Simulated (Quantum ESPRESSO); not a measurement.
```xyz
7
Lattice="5.2611 0.0000 0.0000 -2.6306 4.5563 0.0000 0.0000 0.0000 4.8617" Properties=species:S:1:pos:R:3 pbc="T T T"
K      2.6306     1.5188     0.0000
Sr     0.0000     3.0375     2.4309
C      0.0000     0.0000     2.4309
O      2.6306     3.2588     2.4309
O      4.1375     0.6487     2.4309
O      1.1236     0.6487     2.4309
F      0.0000     3.0375     0.0000
```
The cell was made here from a computed Materials Project entry: strained by +2 % along the unique axis and by -1 % across it, atoms relaxed (PBE without dispersion, pw.x of a modified build of Quantum ESPRESSO, symmetry kept). The parent is KSrCO3F in P-6m2; whether this form has been observed was not checked. Stability against distortions was not tested.

A lattice sum over point charges, one formal value an element (K +1, Sr +2, C +4, O -2, F -1), with no Sternheimer factor, costs far less than a self-consistent run. Taken along the main axis of each site's self-consistent tensor, it gives:

```tsv
site	V along that axis, point charges (a.u.)
K (atom 1)	-0.031
Sr (atom 2)	0.005
C (atom 3)	0.389
```

How do the values of the PAW reconstruction of the field gradient on a scalar-relativistic PBE ground state (Quantum ESPRESSO, JTH datasets) compare?


| site | Vzz, PAW (a.u.) | PAW over point charges |
|---|---|---|
| K | -0.164 | 5.4 |
| Sr | 0.055 | 12 |
| C | 0.378 | 1.0 |
  Cores are frozen. Against all-electron runs on small test molecules, this scheme's |Vzz| missed by +10 % on K, +9 % on C, −2 to +6 % on O. Sr had no test against all-electron runs. Where η passes 0.9 the sign of Vzz means little.
